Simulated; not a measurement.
A starting guess for La:

```
CELL_PARAMETERS angstrom
      3.75000     0.00000     0.00000
     -1.87500     3.24760     0.00000
      0.00000     0.00000     6.07000
ATOMIC_POSITIONS crystal
  La 0.33333 0.66667 0.25000
  La 0.66667 0.33333 0.75000
```

**Question.** What pressure does the unnamed program at the PBE level (PAW) find here?

**Answer.** 0.3 GPa.

**Question.** Cell and atoms are relaxed under the start's symmetry. What changes?

**Answer.** The volume grows by 1.3 % and the energy changes by -1 meV/atom; space group P6_3/mmc. Structure at the end of this first relaxation, on a coarse k-mesh:
```
CELL_PARAMETERS angstrom
      3.76749     0.00000     0.00000
     -1.88375     3.26274     0.00000
      0.00000     0.00000     6.09367
ATOMIC_POSITIONS crystal
  La 0.33333 0.66667 0.25000
  La 0.66667 0.33333 0.75000
```

The workflow started from an entry of the Crystallography Open Database (COD). Its sites differ from those of the usual phase in this space group: another stacking or structure type. Symmetry was held in the PBE relaxation; its stability against distortions is not shown here. Scalar-relativistic: spin–orbit coupling is off unless named, which matters more the heavier the elements.

Potentials: the earlier of the program's two PAW sets.
